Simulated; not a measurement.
### Question
Band gap from PBEsol minus that from HSE06 (eV), each on its own relaxed cell (plane waves, PAW; no spin–orbit coupling, no Hubbard U), over 30 phases of the class «sulfides, selenides and tellurides»: what sign and size do you expect?

### Answer
Mean -1.07 eV, median -1.04 eV, mean absolute 1.07 eV; eight in ten lie between -1.36 and -0.60 eV, and 0 % are above zero.

Some cases that may be named, with their rank among the 30 from the lowest: MnS, nearly rock salt -2.60 eV (rank 1); FeS2, Pa-3 (Fe on 4a, S on 8c) -2.46 eV (rank 2); MgS, wurtzite -1.22 eV (rank 6); MgS, rock salt -1.09 eV (rank 14); HgS, zinc blende -0.37 eV (rank 29). A gap can't fall below zero: PBEsol leaves zinc-blende HgS without one, so its difference is just the HSE06 gap and understates the shift of the bands.

The phases are those computed here (of each formula those with measured values and the lowest at some level), not a balanced benchmark, and neither functional is the truth. Pairs that end in unlike spin orders or unlike minima (c/a over 6 % apart, 30 % for weakly bound crystals), magnets with 4f shells, solids of gases and phases set aside for tests are left out.

3 of the phases carry moments, in the orders computed and without U.

Spin orders computed, not proven ground states: MnS, nearly rock salt with PBEsol antiferromagnetic; MnS, nearly rock salt with HSE06 antiferromagnetic. Built on a structure type that need not be the filed one of that space group: MgS, wurtzite. Standing as an ambient phase not checked: MgS, wurtzite. Began spin-polarised and lost the moments: FeS2, Pa-3 (Fe on 4a, S on 8c) with PBEsol; FeS2, Pa-3 (Fe on 4a, S on 8c) with HSE06. All cells were relaxed under the symmetry of their starts (and spin orders); stability against distortions was not tested throughout. Cells of antiferromagnets are given as chemical subcells. Spin–orbit coupling is left out wherever it is not named.

Potentials: the later of the program's two PAW sets.

The program is a plane-wave DFT code.
